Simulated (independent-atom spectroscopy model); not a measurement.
## X-ray reflectivity of TiSi₂ / SrTiO₃

Model calculation of the specular X-ray reflectivity by Parratt recursion with Névot-Croce roughness and Henke factors; no beam divergence or background; θ is the grazing angle of incidence, not 2θ. Photon energy 8047.8 eV; layers from the top.

```tsv
layer	density (g/cm³)	thickness (nm)	roughness of its top (nm)
TiSi₂	3.53	23.8	0.22
SrTiO₃	5.12	substrate	0.87
```

(θ (°), log₁₀ R): (0.090, -0.02), (0.130, -0.02), (0.170, -0.04), (0.210, -0.05), (0.250, -0.10), (0.290, -0.71), (0.330, -0.68), (0.370, -1.68), (0.410, -1.84), (0.450, -1.65), (0.490, -1.98), (0.530, -2.61), (0.570, -2.44), (0.610, -2.32), (0.650, -2.56), (0.690, -3.03), (0.730, -3.00), (0.770, -2.83), (0.810, -2.94), (0.850, -3.29), (0.890, -3.45), (0.930, -3.28), (0.970, -3.28), (1.010, -3.50), (1.050, -3.75), (1.090, -3.69), (1.130, -3.61), (1.170, -3.71), (1.210, -3.93), (1.250, -4.01), (1.290, -3.94), (1.330, -3.95), (1.370, -4.08), (1.410, -4.23), (1.450, -4.23), (1.490, -4.20), (1.530, -4.26), (1.570, -4.39), (1.610, -4.46), (1.650, -4.45), (1.690, -4.46), (1.730, -4.54), (1.770, -4.63), (1.810, -4.66), (1.850, -4.67), (1.890, -4.71), (1.930, -4.78), (1.970, -4.84), (2.010, -4.86), (2.050, -4.88)

The reflectivity stays below one half from 0.29° on. Away from its ends the grid shows 8 minima deeper than 0.02 in log₁₀ R, and log₁₀ R is -4.9 at 2.05°.
